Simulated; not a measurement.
CaF2 (fluorite, space group No. 225) under volume change, PBE (plane waves, PAW), scaled uniformly.

```tsv
V (Å³/atom)	E − E(relaxed) (meV/atom)	P (GPa)	gap on the k-mesh (eV)
12.694	32.4	9.01	7.73
13.112	13.6	5.50	7.53
13.531	3.2	2.52	7.34
13.949	0.0	0.00	7.16
14.368	2.9	-2.15	6.99
14.786	10.9	-3.97	6.82
15.205	23.3	-5.51	6.67
```

### Question
What does a third-order Birch–Murnaghan fit give for V₀, B₀ and B′?

### Answer
V₀ = 13.95 Å³/atom, B₀ = 77.5 GPa, B′ = 4.5.

### Question
How does the gap respond to pressure near equilibrium?

### Answer
dE_g/d ln V ≈ -5.9 eV, so dE_g/dP = −(dE_g/d ln V)/B₀ ≈ 76 meV/GPa (for the gap sampled on this mesh).

Space group Fm-3m (fluorite). The PBE relaxation kept the symmetry of its start.

Potentials: the earlier of the program's two PAW sets.
